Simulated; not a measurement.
Input:

Input:
```yaml
crystal:
  lattice:
    - [2.7750786624, 0.0, 0.0]
    - [-1.3875393312, 2.4032886192, 0.0]
    - [0.0, 0.0, 40.0]
  periodic: [true, true, false]
  atoms:
    - { symbol: N, position: [0.3333333333, 0.6666666667, 0.4131037743] }
    - { symbol: Si, position: [0.6666666667, 0.3333333333, 0.4254315706] }
    - { symbol: N, position: [0.6666666667, 0.3333333333, 0.4687543385] }
    - { symbol: W, position: [0.0, 0.0, 0.5] }
    - { symbol: N, position: [0.6666666667, 0.3333333333, 0.5312456615] }
    - { symbol: Si, position: [0.6666666667, 0.3333333333, 0.5745684294] }
    - { symbol: N, position: [0.3333333333, 0.6666666667, 0.5868962257] }
kpoints:
  mp_grid: { grid: [18, 18, 1] }
hamiltonian:
  xc: r2scan
  dispersion: d4
  pseudopotentials: { kind: paw }
scf:
  occupations: { method: gaussian, width: 0.005 }
relax:
  f_tol: 0.005
  max_steps: 150
output:
  eigenvalues: true
  stress: true
  write_potential: true
  volumetric_format: []
```

Output (shortened):

```
WARN output.stress: scf.convergence.dr2_threshold = 2.5e-8 eV (the default of a walk held to its f_tol) is looser than the 7e-10 eV advised for a printed …
Relaxation: its limit of steps is 150 (relax.max_steps)
Pseudopotentials: kind: paw
Pseudopotential: N, paw, valence charge 5
Pseudopotential: Si, paw, valence charge 4
Pseudopotential: W, paw, valence charge 14
Functional definition: r2SCAN
Crystal: 7 atoms, lattice volume = 266.773 Å³
Basis set: ecut = 500 eV, 6685 PW (Γ), exchange–correlation on 96×96×1200 points (64 copies of the dense FFT grid, shifted against one another)
Bands: 28, of which v1, the nominal top of the filled ones, is band 21 counted from 1 (20 counted from 0)
Symmetry: 12 space group operations
Space group: P-6m2 (ITA 187), of the structure as read, at distance tolerance 6.4e-5 Å
k-points: 37 of 324 (time reversal used)
PAW frozen core: N, regenerated for the run's functional
PAW frozen core: Si, regenerated for the run's functional
PAW frozen core: W, regenerated for the run's functional
Initial wavefunctions: pseudopotential atomic-orbital guess
Eigensolver: davidson
Functional: x = r2scan, c = r2scan; τ floored in thin density (d = 2e-4 eV/Å³)
all-band conjugate gradients solve this SCF's bands
SCF 1 converged in 7 iterations: F = -13222.428403 eV  dr2 = 2.73e-7
relax step   1: F+E_penalty+E_count = -13222.42840330 eV  Δ(F+E_penalty+E_count) = +0.000e0 eV  max|allowed force component| = 1.254e0 eV/Å  Δτ_max = 0.0000 Å  (7 SCF iters, dr2 threshold 6.25e-7 eV, accepted)
density extrapolation: transplant  |δρ|_rms = 4.924e-2 e/Å³  SAD shift = 2.928e-2 e/Å³
Crystal: 7 atoms, lattice volume = 266.773 Å³
Initial density: handed on by an earlier stage of this run
Initial wavefunctions: those handed on with the density
SCF 2 converged in 6 iterations: F = -13222.502867 eV  dr2 = 3.76e-6
relax step   2: F+E_penalty+E_count = -13222.50286727 eV  Δ(F+E_penalty+E_count) = -7.446e-2 eV  max|allowed force component| = 7.731e-1 eV/Å  Δτ_max = 0.0613 Å  (6 SCF iters, dr2 threshold 9.83e-5 eV, accepted)
density extrapolation: transplant  |δρ|_rms = 4.869e-2 e/Å³  SAD shift = 2.921e-3 e/Å³
Crystal: 7 atoms, lattice volume = 266.773 Å³
SCF 3 converged in 5 iterations: F = -13222.521087 eV  dr2 = 9.34e-6
relax step   3: F+E_penalty+E_count = -13222.52108681 eV  Δ(F+E_penalty+E_count) = -1.822e-2 eV  max|allowed force component| = 2.685e-1 eV/Å  Δτ_max = 0.0145 Å  (5 SCF iters, dr2 threshold 3.74e-5 eV, accepted)
density extrapolation: transplant  |δρ|_rms = 4.855e-2 e/Å³  SAD shift = 8.539e-3 e/Å³
Crystal: 7 atoms, lattice volume = 266.773 Å³
SCF 4 converged in 5 iterations: F = -13222.523458 eV  dr2 = 6.77e-6
relax step   4: F+E_penalty+E_count = -13222.52345768 eV  Δ(F+E_penalty+E_count) = -2.371e-3 eV  max|allowed force component| = 1.384e-1 eV/Å  Δτ_max = 0.0212 Å  (5 SCF iters, dr2 threshold 8.70e-6 eV, accepted)
density extrapolation: transplant  |δρ|_rms = 4.825e-2 e/Å³  SAD shift = 3.447e-3 e/Å³
Crystal: 7 atoms, lattice volume = 266.773 Å³
SCF 5 converged in 5 iterations: F = -13222.524483 eV  dr2 = 8.55e-7
relax step   5: F+E_penalty+E_count = -13222.52448250 eV  Δ(F+E_penalty+E_count) = -1.025e-3 eV  max|allowed force component| = 9.451e-4 eV/Å  Δτ_max = 0.0086 Å  (5 SCF iters, dr2 threshold 2.31e-6 eV, accepted)
Crystal: 7 atoms, lattice volume = 266.773 Å³
SCF 6 converged in 4 iterations: F = -13222.524483 eV  dr2 = 2.46e-8
relax step   6: F+E_penalty+E_count = -13222.52448290 eV  Δ(F+E_penalty+E_count) = -3.962e-7 eV  max|allowed force component| = 4.499e-4 eV/Å  Δτ_max = 0.0000 Å  (4 SCF iters, accepted)
Crystal: 7 atoms, lattice volume = 266.773 Å³
Mixer restart at iter 3: flushing history
SCF 7 converged in 4 iterations: F = -13222.524483 eV  dr2 = 4.51e-9
WARN: The output density's exchange-correlation potential varies sharply where the density is thin …
SCF converged after 4 iterations
Stability not checked: this state was not tested for a lower state beside it, because too few of the mixer's solves of this state at the end of the SCF gave a …
an eigenvalue changed by more than its tolerance at an iteration that met the thresholds in force, so the SCF went on 2 times, its first undamped step at …
Free energy (F): -13222.524483 eV
Harris-Foulkes:  -13222.524483 eV  (|F-HF|=4.18e-9)
Internal energy: -13222.524483 eV  (E = F + TS)
E sigma→0 (E₀):  -13222.524483 eV
Fermi energy:    -4.161210 eV
--- Per-component energies (eV) ---
  E_band       = -904.044881
  E_kinetic    = 1098.434039
  E_local      = -177410.157502  (includes V_loc(G=0)·N_el)
  E_nonlocal   = 229.933827
  E_hartree    = 88037.648734
  E_xc         = -602.929119
  E_vxc        = -715.482341  (∫ρ·V_xc dr)
  E_paw        = -10150.637440  (= ΣΔE_a)
  E_vpaw       = -220.268932  (= ΣTr[D̂ρ^β])
  E_aug_tail   = 0.000034  (compensation charges beyond the density's cutoff)
  E_vtau       = 38.189124  (kinetic-family band-sum trace: ∫τ·v_τ [+ j·A + Jᵃ·Aᵃ] dr)
  E_ewald      = 85576.832800
  E_disp       = -0.790783  (pairwise vdW)
  E_core_change = -0.859073  (= ΣΔE_core)
  E_smearing   =  0.000000  (= −TS)
  E_closure    = 0.000000  (closes the sum)
  Σ components = -13222.524483   (vs F -13222.524483, Δ=0.00e0)
--- Forces (eV/Å), atoms counted from 1 ---
  atom   1  N      0.00000000     0.00000000    -0.00040489
  atom   2  Si     0.00000000     0.00000000     0.00034862
  atom   3  N      0.00000000     0.00000000     0.00013142
  atom   4  W      0.00000000     0.00000000     0.00000000
  atom   5  N      0.00000000     0.00000000    -0.00013142
  atom   6  Si     0.00000000     0.00000000    -0.00034862
  atom   7  N      0.00000000     0.00000000     0.00040489
  max |Σ_I F_I| component: 5.92e-16 eV/Å
--- 2D stress c σ (N/m, compression-positive) ---
       36.334956       0.000000       0.000000
        0.000000      36.334956       0.000000
        0.000000       0.000000       0.000000
  P = ½ c Tr σ = 36.3350 N/m
  The stress holds the Pulay correction. Without it, at fixed plane waves: P = 36.2665 N/m
  The stress includes an estimate of the error left by incomplete SCF convergence (largest component 0.0002 N/m …
--- Band table (eV; the first three rows and the last of 37) ---
  k-point 0: bands = ["-81.4840", "-45.2724", "-44.6097", "-44.6097", "-26.2823", "-26.1540", "-23.6829", "-21.9093", "-15.6697", "-12.5618", "-10.4832", "-9.8721", "-9.8721", "-9.5615", "-9.5615", "-9.4484", "-9.4484", "-8.6027", "-8.0476", "-8.0476", …
  k-point 1: bands = ["-81.4805", "-45.2639", "-44.6542", "-44.6192", "-26.2223", "-26.0976", "-23.6192", "-21.9012", "-15.5902", "-12.5730", "-10.4921", "-10.0034", "-9.8554", "-9.8450", "-9.6589", "-9.6241", "-9.4550", "-8.6497", "-8.1280", "-8.0274", …
  k-point 2: bands = ["-81.4702", "-45.2393", "-44.7809", "-44.6463", "-26.0447", "-25.9305", "-23.4364", "-21.8789", "-15.3673", "-12.6109", "-10.7992", "-10.5722", "-10.2369", "-10.0262", "-9.8789", "-9.7983", "-9.3581", "-8.7853", "-8.3470", "-8.0677", …
  k-point 36: bands = ["-81.3503", "-45.6268", "-45.4931", "-44.9456", "-22.8016", "-22.7999", "-21.9423", "-21.4988", "-15.2169", "-15.1003", "-14.7320", "-14.6439", "-13.1234", "-12.1319", "-11.3865", "-11.1619", "-11.0702", "-9.2152", "-8.6770", "-8.3170", …
  ° read free of the cell's end (the report's vacuum.weakly_bound_levels)
  band table: 28 of 28 bands, residual norms ≤ 1.0e-3 eV
--- Relaxed structure (6 steps of the walk, 6 accepted, 0 SCFs on fresh bases) ---
  F+E_penalty+E_count = -13222.52448290 eV   max|allowed force component| = 4.499e-4 eV/Å
  cell:  # Å, volume = 266.7726 Å³
    - [2.775078662435484, 0.0, 0.0]
    - [-1.387539331217742, 2.40328861916927, 0.0]
    - [0.0, 0.0, 40.0]
  atoms:
    - { symbol: N, position: [0.33333333333333326, 0.6666666666666666, 0.41108063014368823] }
    - { symbol: Si, position: [0.6666666666666666, 0.33333333333333326, 0.42470982023313697] }
    - { symbol: N, position: [0.6666666666666666, 0.33333333333333326, 0.4678398322437177] }
    - { symbol: W, position: [-5.2867763078234667e-17, -4.7580986768957165e-17, 0.5] }
    - { symbol: N, position: [0.6666666666666666, 0.33333333333333326, 0.5321601677562823] }
    - { symbol: Si, position: [0.6666666666666666, 0.33333333333333326, 0.575290179766863] }
    - { symbol: N, position: [0.33333333333333326, 0.6666666666666666, 0.5889193698563119] }
```

Cost: roughly 8 core-minutes on shared cores.

This run is a variant of the relaxed cell: strain -4 % along x, -4 % along y, atoms relaxed.

The layer was typed in or built on a layer type; whether it exists free-standing was not checked. The strained cell keeps its size and symmetry.

Potentials: the later of the program's two PAW sets.

The program is a plane-wave DFT code.
